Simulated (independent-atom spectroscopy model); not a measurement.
X-ray reflectivity of SiO₂ / GaAs

Calculated: specular X-ray reflectivity by Parratt recursion with Névot-Croce roughness and Henke factors; no beam divergence or background; θ is the grazing angle of incidence, not 2θ. Photon energy 10000 eV; layers from the top.

| layer | density (g/cm³) | thickness (nm) | roughness of its top (nm) |
| --- | --- | --- | --- |
| SiO₂ | 2.02 | 2.59 | 0.18 |
| GaAs | 5.32 | substrate | 0.86 |

```
θ (°)  log₁₀ R
  0.1    -0.01
 0.15    -0.01
  0.2    -0.02
 0.25    -0.42
  0.3    -1.30
 0.35    -1.82
  0.4    -2.26
 0.45    -2.67
  0.5    -3.08
 0.55    -3.52
  0.6    -4.01
 0.65    -4.55
  0.7    -4.88
 0.75    -4.73
  0.8    -4.54
 0.85    -4.43
  0.9    -4.37
 0.95    -4.35
    1    -4.35
 1.05    -4.38
  1.1    -4.43
 1.15    -4.48
  1.2    -4.55
 1.25    -4.62
  1.3    -4.70
 1.35    -4.78
  1.4    -4.87
 1.45    -4.95
  1.5    -5.04
 1.55    -5.13
  1.6    -5.21
 1.65    -5.28
  1.7    -5.36
 1.75    -5.42
  1.8    -5.49
 1.85    -5.55
  1.9    -5.60
 1.95    -5.65
    2    -5.71
 2.05    -5.76
```

The reflectivity stays below one half from 0.25° on. Away from its ends the grid shows 1 minimum deeper than 0.02 in log₁₀ R, and log₁₀ R is -5.8 at 2.05°.
